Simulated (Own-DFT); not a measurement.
# PBE against PBEsol on the same cells

Calculated results; nothing here was measured. The program, named Own-DFT, is a retired in-house plane-wave density functional code that no person has reviewed. Each row is one single-point run on a periodic cell that was not relaxed, without spin or spin-orbit coupling.

Known limits, some of them of some rows only: not probed for a lower state with spin; forces on such cells moved up to 12 meV/angstrom on a denser k mesh; forces on such cells passed a denser k mesh, each cell not checked; stress not checked against mesh or cutoff.

Each cell was run twice at the same cutoff, k mesh and smearing, with PBE and with PBEsol, on PseudoDojo norm-conserving files made for PBE. Atoms were moved at random from their sites; u is the rms move along one axis. Files made for PBEsol would give a somewhat different change.

```
cell,atoms,volume (Å³/atom),u (Å),cutoff (hartree),P with PBE (GPa),P with PBEsol (GPa),change (GPa)
diamond-structure SiGe in clusters (Ge16Si48),64,20.66,0.058,42,2.81,1.02,-1.78
diamond-structure SiGe in clusters (Ge16Si48),64,20.66,0.061,42,3.30,1.51,-1.79
diamond-structure SiGe in clusters (Ge16Si48),64,20.66,0.061,42,3.03,1.24,-1.79
diamond-structure SiGe with randomly placed atoms (Ge8Si56),64,20.34,0.031,42,2.26,0.75,-1.51
diamond-structure SiGe with randomly placed atoms (Ge8Si56),64,20.34,0.029,42,2.23,0.72,-1.51
diamond-structure SiGe with randomly placed atoms (Ge8Si56),64,20.34,0.030,42,2.29,0.78,-1.51
diamond-structure SiGeSn with randomly placed atoms (Ge44Si16Sn4),64,22.58,0.082,49,5.40,2.69,-2.70
diamond-structure SiGeSn with randomly placed atoms (Ge44Si16Sn4),64,22.58,0.030,49,3.91,1.24,-2.67
diamond-structure SiGeSn with randomly placed atoms (Ge44Si16Sn4),64,22.58,0.030,49,3.85,?,?
wurtzite AlGaN with randomly placed atoms (Al9Ga27N36),72,10.95,0.050,42,11.74,6.70,-5.05
wurtzite AlGaN with randomly placed atoms (Al9Ga27N36),72,11.85,0.052,42,-3.27,-7.71,-4.44
wurtzite AlGaN with randomly placed atoms (Al9Ga27N36),72,11.17,0.029,42,6.13,1.26,-4.87
```

## Worked reading

Mean change of pressure by composition, in GPa: AlGa3N4, -4.79; Ge11Si4Sn, -2.68; GeSi3, -1.79; GeSi7, -1.51. At a fixed cell PBEsol gives the lower pressure, because it favours a smaller volume than PBE. Here the change varies more between materials than between cells of one material.

## Withheld value

Question: what PBEsol pressure should the Ge44Si16Sn4 cell with the blank give?

Adding the mean change of the cells with its composition, -2.68 GPa, to 3.85 gives 1.2 GPa. The calculation gave 1.19 GPa.
